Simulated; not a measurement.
## Ti2Ga3: a first pass over candidate cells

The calculation used an electronic-structure code, DFT PBE, scalar-relativistic, plane waves, PAW. Each cell gets a short relaxation within its symmetry: 420 eV, a coarse mesh through Γ, smearing of 0.2 eV, at most 16 steps to 0.08 eV/Å and 0.8 GPa. No spin polarisation. Energies are free energies per atom, good to about 0.1 eV/atom between metallic cells, end volumes are rough, and groups of ends are read at 0.1 Å.

The candidates are structure types from databases with the species swapped, cells proposed by chemical analogy and random cells on Wyckoff sites, with guessed sizes.

| # | made from | sites | V start (Å³/atom) |
| --- | --- | --- | --- |
| 1 | random sites (P4/mmm) | Ti 1b, 1a; Ga 2e, 1d | 16.8 |
| 2 | random sites (P4/mmm) | Ti 1d, 1a; Ga 2g, 1b | 20.0 |
| 3 | random sites (P4/mmm) | Ti 2g; Ga 2h, 1a | 16.1 |
| 4 | random sites (Fm-3m) | Ti 8c, 4a, 4b; Ga 24e | 19.9 |
| 5 | random sites (Pm-3m) | Ti 1a, 1b; Ga 3c | 17.9 |
| 6 | proposed by analogy (I4/mmm) | Ti 4e; Ga 2a, 4e | 16.0 |
| 7 | random sites (Pn-3m) | Ti 4b; Ga 2a, 4c | 16.2 |
| 8 | proposed by analogy (P4/m) | Ti 4j; Ga 1a, 4k, 1d | 15.9 |
| 9 | random sites (Fd-3m) | Ti 16c; Ga 8b, 16d | 19.0 |
| 10 | Zr3Cd2 cell (Pmmm) | Ti 1h, 1d; Ga 1c, 1b, 1a | 22.4 |
| 11 | random sites (Cmmm) | Ti 4f; Ga 4j, 2b | 20.7 |
| 12 | Fe3Ge2 cell (P-6m2) | Ti 1f, 1c; Ga 2g, 1e | 15.9 |
| 13 | random sites (P-6m2) | Ti 1a, 1b; Ga 2h, 1e | 17.2 |
| 14 | random sites (P6mm) | Ti 1a, 1a; Ga 3c | 19.9 |
| 15 | proposed by analogy (P-3m1) | Ti 2d; Ga 1a, 2d | 16.0 |
| 16 | Tl2F3 cell (Pm-3m) | Ti 1b, 1a; Ga 3d | 16.9 |
| 17 | proposed by analogy (I4/mmm) | Ti 4e; Ga 4e, 2a | 16.0 |
| 18 | random sites (P6/mmm) | Ti 2e; Ga 3g | 17.8 |
| 19 | In3Pd2 cell (P-3m1) | Ti 2d; Ga 1a, 2d | 15.9 |
| 20 | random sites (Fd-3m) | Ti 16d; Ga 16c, 8b | 19.1 |

Problem. Rank the ends, and say which starts fall together.

Solution. The lowest end has space group P4/m (No. 83) and 15.9 Å³/atom; only candidate 8 reaches it. The lowest start before relaxing, candidate 8, is that one.

```csv
#,E start (eV/atom),E end (eV/atom),end group,V end (Å³/atom),finished,same end as
8,0.06,0.00,P4/m,15.9,yes,-
17,0.27,0.14,I4/mmm,16.2,yes,-
6,0.16,0.14,I4/mmm,16.2,yes,17
19,0.36,0.25,P-3m1,18.2,yes,-
15,0.35,0.25,P-3m1,18.2,yes,19
12,0.44,0.38,P-6m2,17.4,yes,-
13,2.08,0.52,P-6m2,18.5,yes,-
7,0.72,0.59,Pn-3m,18.8,yes,-
3,2.16,0.60,P4/mmm,18.3,yes,-
14,2.72,0.83,P6/mmm,22.2,yes,-
18,3.31,0.86,P6/mmm,23.1,yes,-
11,3.67,1.00,Cmmm,18.3,stopped early,-
4,1.97,1.03,Pm-3m,21.8,yes,-
5,1.21,1.05,Pm-3m,21.7,yes,4
16,1.33,1.05,Pm-3m,21.5,yes,4
10,2.52,1.06,P4/mmm,24.5,yes,-
2,2.63,1.11,P4/mmm,24.0,yes,-
1,3.00,1.14,P4/mmm,25.4,yes,-
20,2.21,1.66,Fd-3m,27.4,yes,-
9,2.16,1.77,Fd-3m,25.4,yes,-
```

Energies count from the lowest end; groups are read at 0.1 Å. Cells stopped early, at the step cap or the time limit, are upper bounds. Ends are matched loosely, so a merged end can be a slightly distorted copy, and ends listed apart can be strained forms of one structure.

The runs shown took about 15 CPU minutes on Intel(R) Xeon(R) Processor @ 2.70GHz, a shared host. Some structure types and database cells were kept out of the candidates from the start, so a known form may be missing.
